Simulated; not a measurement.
An acoustic mirror alternates quarter-wave layers of high and low impedance; the larger the ratio, the fewer layers.

bcc W serves as the reference. Each row is paired with the reference. Frequency 3.5 GHz, 4 pairs, polycrystalline averages.

Where the numbers come from: density: r²SCAN, relaxed cell; longitudinal speed: r²SCAN, elastic tensor, Hill average.

Model phases, started by placing the elements on a structure type or from a typed cell, with no claim that they are known: MgS (wurtzite). Runs started from generated or typed cells of the structure named: bcc W; CdS; ZnTe. Over 15 meV/atom above the lowest phase of their formula at hand: MgS (wurtzite) (22 meV/atom, r²SCAN). Spin–orbit coupling is left out unless named.

| crystal | density (g/cm³) | v_l (km/s) |
|---|---|---|
| GeO2 (rutile) | 6.22 | 8.50 |
| BeO (wurtzite) | 3.03 | 12.15 |
| bcc W, reference | 19.20 | 5.28 |
| CdS (zinc blende) | 4.73 | 4.20 |
| MgS (wurtzite) | 2.06 | 6.52 |
| ZnTe (zinc blende) | 5.61 | 3.86 |

Definitions used: Z = ρ v_l; layer = v_l/4f; ratio = larger Z over smaller Z; isolation ≈ 20 × 4 × log₁₀(ratio), up to a constant set by the substrate.

Compute impedance, quarter wave, impedance ratio and isolation for BeO, showing the steps.


Z = 3.03 × 12.15 = 36.81 MRayl; quarter wave: 12.15 km/s/(4 × 3.5 GHz) = 868 nm; impedance ratio: larger of 36.81/101.38 and its inverse = 2.754; isolation: 20 × 4 × log₁₀(2.754) = 35 dB.

Which order results for impedance ratio (highest first)?

The same steps for every row:

| crystal | impedance (MRayl) | quarter wave (nm) | impedance ratio | isolation (dB) |
|---|---|---|---|---|
| GeO2 (rutile) | 52.87 | 607 | 1.918 | 23 |
| BeO (wurtzite) | 36.81 | 868 | 2.754 | 35 |
| bcc W, reference | 101.38 | 377 | 1.000 | 0 |
| CdS (zinc blende) | 19.87 | 300 | 5.102 | 57 |
| MgS (wurtzite) | 13.43 | 466 | 7.549 | 70 |
| ZnTe (zinc blende) | 21.65 | 276 | 4.683 | 54 |

Ranking by impedance ratio, highest first: MgS (wurtzite) (7.549 ± 0.24), CdS (5.102 ± 0.16), ZnTe (4.683 ± 0.15), BeO (2.754 ± 0.087), GeO2 (1.918 ± 0.061). The ± follows from allowances picked for this note (density 1 %, longitudinal speed 3 %), carried to first order and added in quadrature, each row's own inputs moving alone; ≈ joins neighbours closer than their two ± added in quadrature.

Sputtered films are textured or amorphous and softer than these crystals; shear waves need a mirror of their own. Where several phases of a formula are at hand, those over 0.1 eV/atom above the lowest were not drawn (by r²SCAN where it compared them, else by the largest value; a layered or molecular lowest phase counts only with a dispersion term); other phases could lie lower still. Rows are a sample by related chemistry or structure, familiar materials first, kept where one row at least reaches a ratio of 2.5. Limits of the draw: impedance over 8 MRayl; for moduli and speeds, an anisotropy index under 2.5, no layered crystals; no unfamiliar magnets, and cubic perovskites only if shown or known to be stable. As a rule kept out of such tables: 4f compounds, open-shell compounds run without a Hubbard term, cells found unstable in the tests at hand, cells close to a higher symmetry, and runs set to a pressure or over 12 % in volume from the crystal's fullest run.
